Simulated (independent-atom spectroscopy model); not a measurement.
**X-ray fluorescence of Dy₅BiAu₂**

Material: Dy₅BiAu₂, density 10.947 g/cm³ (from a DFT-relaxed cell). Calculated with the Sherman equation for a thick sample under monochromatic light: primary fluorescence only, ideal detector. Only a fixed set of main lines is modelled (Kα, Kβ; from Sc Lℓ, Lη, Lα, Lβ1-4,6,15, Lγ1-3; from Gd Mα and Mβ, which are rough), and Siegbahn partners within 80 eV are merged at their weighted mean. Lines under 1 keV or 0.3 % are left out.

Conditions: 59.54 keV photons, incidence 90°, take-off 30° from the surface.

```
energy (keV)  assignment  relative intensity  depth (μm)
       6.491    Dy Lα1,2                0.81         1.6
       7.248      Dy Lβ1                0.60         2.1
      45.208      Dy Kα2                54.5          38
      45.998      Dy Kα1               100.0          39
      51.947      Dy Kβ3                12.8          46
      52.113      Dy Kβ1                24.8          46
      53.482      Dy Kβ2                 8.8          48
```

The depth is the 1/e sampling depth of each line in this geometry.

No peak is listed for Bi, Au: its lines are not excited, lie outside the range or fall under the cut.
